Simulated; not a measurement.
**InBi3 and its competing phases**

All numbers below come from an electronic-structure code, DFT PBE, scalar-relativistic, plane waves, PAW. All cells share a 420 eV cutoff and Γ-centred k meshes spaced at most about 0.3 Å⁻¹ (about 0.25 or finer for metals, 2π included). No spin polarisation.

Energies over the elements count from the elements' standard structures at the same level, with no fitted energy shifts.

All energies are static (0 K, no zero-point motion). Spin–orbit coupling, which can matter for Bi, is left out.

The competitors are the elements and 6 reference phases of this chemical system (from databases or known types: In2Bi, In3Bi, In4Bi, In5Bi3, InBi, InBi3), relaxed at the same level; other known phases may be missing.

The candidate was reached from: TmF3 type (Fm-3m).

Space group Fm-3m (No. 225). a = 7.893 Å, b = 7.893 Å, c = 7.893 Å, α = 90.00°, β = 90.00°, γ = 90.00°
| atom | site | symmetry | x | y | z |
| --- | --- | --- | --- | --- | --- |
| In | 4a | m-3m | 0.0000 | 0.0000 | 0.0000 |
| Bi | 8c | -43m | 0.2500 | 0.7500 | 0.7500 |
| Bi | 4b | m-3m | 0.5000 | 0.0000 | 0.0000 |

Question: Is it stable, and against what?

Answer: Not stable. Its formation energy is 0.102 eV/atom. The lowest competing mixture at this composition is this:

```tsv
phase	space group	source	share of atoms	ΔE_f (eV/atom)
Bi	-	element	0.5000	-0.0015
InBi	P4/nmm (No. 129)	Materials Project	0.5000	-0.006
```

The lowest database cell of Bi (-0.0015) lies slightly below the reference, hence the non-zero entry.

The mixture lies at -0.004 eV/atom, and the candidate lies 106 meV/atom above it. The candidate matches no cell in the subsets of the Crystallography Open Database and the Materials Project at hand. It is metastable at best. Whether it is a true minimum wasn't tested by phonons. It has the BiF3 (D0_3) type.
